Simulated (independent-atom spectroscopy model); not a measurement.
Model calculation of the angle-resolved photoelectron peak ratio of a uniform film on a substrate, with effective attenuation lengths from TPP-2M inelastic mean free paths (nominal band gaps) corrected for elastic scattering by the single-scattering albedo, Dirac-Hartree-Slater cross sections, magic-angle geometry in the dipole approximation. Angles are from the surface normal. Film AlN (2.93 g/cm³) on SrTiO₃ (5.12 g/cm³), photon energy 5414.7 eV, peaks Al 1s (film) and Ti 1s (substrate).

Attenuation lengths: 6.97 nm for the film peak in the film, 1.11 nm for the substrate peak in the film and 0.856 nm in the substrate.

Task: The model is R = R∞·[1 − exp(−d/(L_f cos θ))]/exp(−d/(L_s cos θ)), with L_f and L_s the lengths of the film and substrate peaks in the film, and R∞ = 3.349 the ratio of the two bulk signals. How thick is the film?

```
emission angle (°)  film/substrate ratio
                 0                  47.5
                10                  50.7
                20                  62.2
                30                  90.6
                40                   167
                45                   258
```

Result: d = 3.9 nm. At normal emission 1 − exp(−d/L_f) = 0.429 and exp(−d/L_s) = 0.0302, which gives R ≈ 47.5.
